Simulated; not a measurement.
BaS (rock salt, Fm-3m) at seven volumes, PBEsol (plane waves, PAW), scaled uniformly. One row is withheld.

| V (Å³/atom) | P (GPa) | gap on the k-mesh (eV) |
|---|---|---|
| 28.877 | 5.42 | 1.85 |
| 29.829 | 3.30 | 1.92 |
| 30.781 | 1.51 | 1.98 |
| 31.733 | 0.00 | 2.04 |
| 32.685 | -1.29 | 2.09 |
| 33.637 | -2.38 | 2.13 |
| 34.589 | ? | ? |

Problem. Fit the shown pressures and predict the withheld one.

Solution. P = (3/2)B₀(x^(7/2) − x^(5/2))[1 + (3/4)(B′ − 4)(x − 1)] with x = (V₀/V)^(2/3). Least squares on the six rows gives V₀ = 31.730 Å³/atom, B₀ = 46.5 GPa, B′ = 4.50. At V = 34.589, x = 0.9441 and P = -3.31 GPa. The run itself gave -3.30 GPa.

Problem. Do the same for the gap.

Solution. A parabola in y = ln(V/V₀) gives E_g = 2.04 + (1.8)y + (-3)y² eV; at y = 0.0863 that is 2.17 eV. The run gave 2.17 eV.

Symmetry was held in the PBEsol relaxation. Spin–orbit coupling is left out wherever it is not named.

Potentials: the later of the program's two PAW sets.
